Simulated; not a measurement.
Input:

Input:
```yaml
crystal:
  lattice:
    - [3.6399997966, 0.0, 0.0]
    - [-1.8199998983, 3.1523322936, 0.0]
    - [0.0, 0.0, 5.78032]
  atoms:
    - { symbol: Gd, position: [0.3333333333, 0.6666666667, 0.75], spin: 7.0 }
    - { symbol: Gd, position: [0.6666666667, 0.3333333333, 0.25], spin: 7.0 }
kpoints:
  mp_grid: { grid: [10, 10, 6] }
hamiltonian:
  xc: r2scan
  pseudopotentials: { paw: { folder: ./paw }, kind: paw }
magnetization: { spin_polarized: true }
scf:
  occupations: { method: gaussian, width: 0.1 }
relax:
  f_tol: 0.02
  max_steps: 150
  cell: {}
output: { eigenvalues: true, populations: true }
```

Output (shortened):

```
Gd: projections on atomic orbitals take those of the free atom [Kr 4d10] 4f7 5s2 5p6 5d1 6s2, of charge +0.00 (hamiltonian.pseudopotentials.projection_atoms) …
Pseudopotential: Gd, paw, valence charge 18
Functional definition: r2SCAN
Crystal: 2 atoms, lattice volume = 66.326 Å³
Basis set: ecut = 500 eV, 1713 PW (Γ), exchange–correlation on 108×108×180 points (64 copies of the dense FFT grid, shifted against one another)
Bands: 30, of which v1, the nominal top of the filled ones, is band 18 counted from 1 (17 counted from 0)
Symmetry: 24 space group operations
Space group: P63/mmc (ITA 194), of the structure as read, at distance tolerance 4.0e-5 Å
k-points: 56 of 600
Starting moments: Σ|m| = 14 μB on 2 of 2 sites
Mixer restart at iter 1: flushing history
spin=Collinear: Kerker preconditioning applied to the charge; magnetization (m = ρ↑ − ρ↓) channel mixes plain (no charge-response kernel on spin).
SCF 1 converged in 18 iterations: F = -18693.221094 eV  dr2 = 2.32e-9
relax step   1: F+E_penalty+E_count = -18693.22109405 eV  Δ(F+E_penalty+E_count) = +0.000e0 eV  max|allowed force component| = 1.110e-16 eV/Å  Δτ_max = 0.0000 Å  P = +0.855 GPa  Ω = 66.326 Å³  (18 SCF iters, dr2 threshold 1.00e-7 eV, accepted)
Crystal: 2 atoms, lattice volume = 67.782 Å³
Basis set: ecut = 500 eV, 1761 PW (Γ), exchange–correlation on 108×108×180 points (64 copies of the dense FFT grid, shifted against one another)
Starting moments: Σ|m| = 14 μB on 2 of 2 sites; this step starts from the density that it was given
spin=Collinear: Kerker preconditioning applied to the charge; magnetization (m = ρ↑ − ρ↓) channel mixes plain (no charge-response kernel on spin).
SCF 2 converged in 9 iterations: F = -18693.229607 eV  dr2 = 5.93e-8
relax step   2: F+E_penalty+E_count = -18693.22960742 eV  Δ(F+E_penalty+E_count) = -8.513e-3 eV  max|allowed force component| = 7.170e-17 eV/Å  Δτ_max = 0.0000 Å  P = +0.014 GPa  Ω = 67.782 Å³  energy of the carried Pulay correction = -2.259e-4 eV  (9 SCF …
Crystal: 2 atoms, lattice volume = 67.806 Å³
spin=Collinear: Kerker preconditioning applied to the charge; magnetization (m = ρ↑ − ρ↓) channel mixes plain (no charge-response kernel on spin).
SCF 3 converged in 5 iterations: F = -18693.229736 eV  dr2 = 6.65e-8
relax step   3: F+E_penalty+E_count = -18693.22973594 eV  Δ(F+E_penalty+E_count) = -1.285e-4 eV  max|allowed force component| = 7.401e-17 eV/Å  Δτ_max = 0.0000 Å  P = +0.006 GPa  Ω = 67.806 Å³  energy of the carried Pulay correction = -2.296e-4 eV  (5 SCF …
Crystal: 2 atoms, lattice volume = 67.806 Å³
spin=Collinear: Kerker preconditioning applied to the charge; magnetization (m = ρ↑ − ρ↓) channel mixes plain (no charge-response kernel on spin).
SCF 4 converged in 9 iterations: F = -18693.229966 eV  dr2 = 6.36e-12
relax step   4: F+E_penalty+E_count = -18693.22996615 eV  Δ(F+E_penalty+E_count) = -2.302e-4 eV  max|allowed force component| = 7.401e-17 eV/Å  Δτ_max = 0.0000 Å  P = +0.006 GPa  Ω = 67.806 Å³  stress off target by 7.15e-3 GPa  SCF on the basis re-selected at …
the relaxation's final electronic state is not compared with the one that a single-point calculation of its input finds at the relaxed geometry …
SCF converged after 9 iterations
Stability not checked (another_mixer)
Magnetization: 15.8817 μB (25.9408 up, 10.0592 down)
Absolute magnetization: 15.9647 μB (∫|ρ↑−ρ↓|, with the PAW one-centre terms)
Spin contamination: 0.0797 ħ² per cell (⟨S²⟩ above its minimum at these occupations)
Per-site moments (μB) at R_I (Å): [(7.591127998918546, 1.495923360844025), (7.591127998918545, 1.495923360844025)]
Free energy (F): -18693.229966 eV
Harris-Foulkes:  -18693.229966 eV  (|F-HF|=3.64e-12)
Internal energy: -18693.224314 eV  (E = F + TS)
E sigma→0 (E₀):  -18693.227140 eV
Entropy (-TS):   -0.005652 eV (-2.826 meV/atom)
Fermi energy:    11.964027 eV
--- Per-component energies (eV) ---
  E_band       = -114.327059
  E_kinetic    = 710.746941
  E_local      = -4502.355062  (includes V_loc(G=0)·N_el)
  E_nonlocal   = 894.020737
  E_hartree    = 1838.006214
  E_xc         = -408.486285
  E_vxc        = -476.348932  (∫ρ·V_xc dr)
  E_paw        = -13062.551525  (= ΣΔE_a)
  E_vpaw       = -442.303981  (= ΣTr[D̂ρ^β])
  E_aug_tail   = 0.000001  (compensation charges beyond the density's cutoff)
  E_vtau       = 25.900832  (kinetic-family band-sum trace: ∫τ·v_τ [+ j·A + Jᵃ·Aᵃ] dr)
  E_ewald      = -4163.297589
  E_core_change = 0.692255  (= ΣΔE_core)
  E_smearing   = -0.005652  (= −TS)
  E_closure    = 0.000000  (closes the sum)
  Σ components = -18693.229966   (vs F -18693.229966, Δ=0.00e0)
--- Forces (eV/Å), atoms counted from 1 ---
  atom   1  Gd     0.00000000     0.00000000     0.00000000
  atom   2  Gd     0.00000000     0.00000000     0.00000000
  max |Σ_I F_I| component: 4.63e-17 eV/Å
--- Stress (GPa, compression-positive) ---
        0.004999       0.000000       0.000000
        0.000000       0.004999       0.000000
        0.000000       0.000000       0.007150
  P = ⅓ Tr σ = 0.0057 GPa (0.057 kbar)
--- Band table (eV; the first three rows and the last of 112) ---
  k-point 0 ↑: bands = ["-35.4630", "-35.4021", "-12.5146", "-11.9261", "-11.9261", "-11.8449", "-11.8368", "-11.8368", "5.9831", "6.0265", "6.0396", "6.1019", "6.1019", "6.1048", "6.1048", "6.1156", "6.1209", "6.1209", "6.1566", "6.1566", "6.1790", "6.1830", …
  k-point 1 ↑: bands = ["-35.4590", "-35.4062", "-12.4724", "-11.9202", "-11.9202", "-11.8927", "-11.8428", "-11.8428", "5.9978", "6.0350", "6.0404", "6.0873", "6.0873", "6.1103", "6.1103", "6.1125", "6.1248", "6.1248", "6.1632", "6.1632", "6.1793", "6.1828", …
  k-point 2 ↑: bands = ["-35.4479", "-35.4174", "-12.3554", "-12.0211", "-11.9039", "-11.9039", "-11.8593", "-11.8593", "6.0058", "6.0243", "6.0666", "6.0798", "6.0798", "6.0936", "6.0936", "6.1030", "6.1465", "6.1465", "6.1684", "6.1684", "6.1800", "6.1820", …
  k-point 55 ↓: bands = ["-31.4571", "-31.4571", "-9.5679", "-9.5679", "-9.3927", "-9.3927", "-9.0794", "-9.0794", "11.4557", "11.4557", "12.3263", "12.3263", "13.1670", "13.1670", "13.1760", "13.1760", "13.2296", "13.2296", "13.3316", "13.3316", "13.4165", …
--- Relaxed structure (3 steps of the walk, 3 accepted, 1 SCFs on fresh bases) ---
  F+E_penalty+E_count = -18693.22996615 eV   max|allowed force component| = 7.401e-17 eV/Å   (the final SCF, on the basis selected at the relaxed cell)
  cell:  # Å, volume = 67.8058 Å³
    - [3.6393068228022734, 0.0, 0.0]
    - [-1.8196534114011367, 3.1517321607128017, 0.0]
    - [0.0, 0.0, 5.91151829959066]
  atoms:
    - { symbol: Gd, position: [0.33333333333333326, 0.6666666666666665, 0.75] }
    - { symbol: Gd, position: [0.6666666666666665, 0.33333333333333326, 0.25] }
--- Löwdin populations: 2 sites ---
  site symbol       q [e]    m [muB]
     0     Gd     17.9263     7.9106
     1     Gd     17.9263     7.9106
  spilling = 0.004092 (of n_electrons = 36.000000)
```

Cost: about 2.9 core-minutes (a rough figure) on shared cores.

Space group P6_3/mmc (hcp (Mg type)). Symmetry was held in the r²SCAN relaxation. The runs shown start from the moments given; the last run of the workflow is ferromagnetic, chosen from 4 collinear starts compared on coarse meshes (ties went to the first, and starts can fall back to one state), not a proven ground state. Textbook magnetic order: ferromagnetic. The 4f shell is in the valence, and the state reached may lie above the lowest one. No Hubbard U is applied. Spin–orbit coupling is left out wherever it is not named.

Potentials: the earlier of the program's two PAW sets. The files were generated under PBE; for other functionals the program regenerates the frozen cores, and for LDA and PBEsol the local potential too.

The program is a plane-wave DFT code.
